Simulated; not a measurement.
Ge₃H:
```
CELL_PARAMETERS angstrom
      4.06820     0.00000     0.00000
     -2.03410     3.52317     0.00000
      0.00000     0.00000    47.00000
ATOMIC_POSITIONS crystal
  Ge 0.00000 0.00000 0.42166
  Ge 0.33333 0.66667 0.43843
  Ge 0.33333 0.66667 0.49117
  Ge 0.66667 0.33333 0.50883
  Ge 0.66667 0.33333 0.56157
  Ge 0.00000 0.00000 0.57834
  H  0.00000 0.00000 0.38849
  H  0.00000 0.00000 0.61151
```
Free-standing layer in the xy plane with vacuum along z and no interaction between images.

Relaxed with PBE.

Problem. All from PBE (plane waves, PAW), unless another level is named. Give the electron effective mass, in the valley at Γ.

Solution. 0.055 mₑ.

Problem. And the ionisation potential (Kohn–Sham)?

Solution. 4.50 eV.

Problem. And the electron affinity (Kohn–Sham)?

Solution. 4.15 eV.

Problem. Next, the hole effective mass, in the valley at Γ?

Solution. band 1: 0.67 mₑ; band 2: 0.030 mₑ.

Space group P-3m1 (diamond (111) sheet of 3 bilayers). The layer was typed in or built on a layer type; whether it exists free-standing was not checked. Symmetry was held in the PBE relaxation; whether a distortion lowers the energy is not shown. Spin–orbit coupling is left out wherever it is not named.

Potentials: the later of the program's two PAW sets.

Edges and masses are those of Kohn–Sham bands, whose gap is no quasiparticle gap.
